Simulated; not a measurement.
SrRuO₃:
```yaml
crystal:
  lattice:
    - [3.91051, 0.00000, 0.00000]
    - [0.00000, 3.91051, 0.00000]
    - [0.00000, 0.00000, 3.91051]
  atoms:
    - { symbol: Sr, position: [0.50000, 0.50000, 0.50000] }
    - { symbol: Ru, position: [0.00000, 0.00000, 0.00000] }
    - { symbol: O, position: [0.50000, 0.00000, 0.00000] }
    - { symbol: O, position: [0.00000, 0.50000, 0.00000] }
    - { symbol: O, position: [0.00000, 0.00000, 0.50000] }
```

Relaxed with PBEsol. The run started spin-polarised and ended ferromagnetic. Special points in fractions of this cell's reciprocal vectors: Γ (0.000, 0.000, 0.000); X (0.000, 0.500, 0.000); M (0.500, 0.500, 0.000); R (0.500, 0.500, 0.500).

Task: List the band energies nearest the Fermi level at these points for the unnamed program at the PBEsol level (PAW).

Result: In eV from the Fermi level; about four levels below and three above (degenerate sets whole), none deeper than 8.9 eV; points with the same levels are listed once.

```
k                                  below                above
---  -----------------------------------  -------------------
Γ ↑        -2.85 -2.85 -2.85 -0.27 -0.27       3.42 3.42 3.93
X ↑              -3.21 -0.29 -0.29 -0.26       2.99 5.29 5.40
M ↑        -3.84 -3.84 -2.35 -0.37 -0.37       0.02 1.25 5.70
R ↑  -6.86 -6.86 -6.86 -2.27 -2.27 -2.27       0.34 0.34 0.34
Γ ↓  -2.61 -2.61 -2.61 -2.38 -2.38 -2.38  0.34 0.34 3.51 3.51
X ↓              -3.93 -3.00 -3.00 -2.27       0.35 0.50 0.50
M ↓              -4.29 -3.53 -3.53 -2.00       0.44 0.44 0.90
R ↓  -6.41 -6.41 -6.41 -1.91 -1.91 -1.91       1.22 1.22 1.22
```

Space group Pm-3m (cubic perovskite). The first step of the workflow began from a Materials Project structure, measured or hypothetical; the Crystallography Open Database copy checked does not list it. COD files the formula under space group No. 62, so this cell is another polymorph or a model. Its standing as an ambient phase is unchecked. The cell was relaxed with PBEsol under the symmetry of its start; whether a distortion lowers the energy is not shown. The final state is ferromagnetic, chosen from 4 collinear starts compared on coarse meshes (ties went to the first, and starts can fall back to one state), not a proven ground state. The moment is 1.69 μB per cell on the 11×11×11 k-mesh used here and 1.44 μB on 9×9×9 at nearly the same lattice constant, so the spin splitting is not shown to be converged. No Hubbard U is applied. Scalar-relativistic: spin–orbit coupling is off unless named, which matters more the heavier the elements.

Potentials: the later of the program's two PAW sets.
